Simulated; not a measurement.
Be4H:
```cif
data_HBe4
_chemical_formula_sum 'Be4 H1'
_space_group_name_H-M_alt 'P-3m1'
_space_group_IT_number 164
_space_group_name_Hall '-P 3 2"'
_cell_length_a 2.18197
_cell_length_b 2.18197
_cell_length_c 8.38567
_cell_angle_alpha 90.000
_cell_angle_beta 90.000
_cell_angle_gamma 120.000
loop_
_atom_site_label
_atom_site_type_symbol
_atom_site_symmetry_multiplicity
_atom_site_Wyckoff_symbol
_atom_site_fract_x
_atom_site_fract_y
_atom_site_fract_z
_atom_site_occupancy
Be1 Be 2 d 0.66667 0.33333 0.32730 1
Be2 Be 2 d 0.33333 0.66667 0.10734 1
H1 H 1 b 0.00000 0.00000 0.50000 1
```

Relaxed with LDA.

### Question
Decompose the optical modes at the zone centre into irreducible representations, and say which are infrared and Raman allowed.

### Answer
Point group -3m: Γ_opt = 2A1g + 2A2u + 2Eg + 2Eu. Infrared: A2u, Eu. Raman: A1g, Eg.

### Question
Assign frequencies (DFPT, the unnamed program at the LDA level (PAW)).

### Answer
A2u 711i, Eg 111i, Eu 110i, Eu 307, Eg 405, A1g 408, A2u 435, A1g 618 cm⁻¹.

The start of the workflow was typed in or built on a structure type; neither database checked (COD, Materials Project) lists it. Whether it is the stable phase at ambient conditions was not checked. The cell was relaxed with LDA under the symmetry of its start. At this level the phase is dynamically unstable (imaginary phonons). Its formation energy is positive at this level, so the cell may be metastable or incomplete. A crystal of weakly bound units computed without a dispersion correction: the cell and the soft elastic constants depend strongly on that. As this level gives no gap, phonon frequencies hold no LO–TO term and depend on the k-mesh and smearing (Fermi–Dirac, 0.1 eV here).

Potentials: the earlier of the program's two PAW sets. The files were generated under PBE; for other functionals the program regenerates the frozen cores, and for LDA and PBEsol the local potential too.
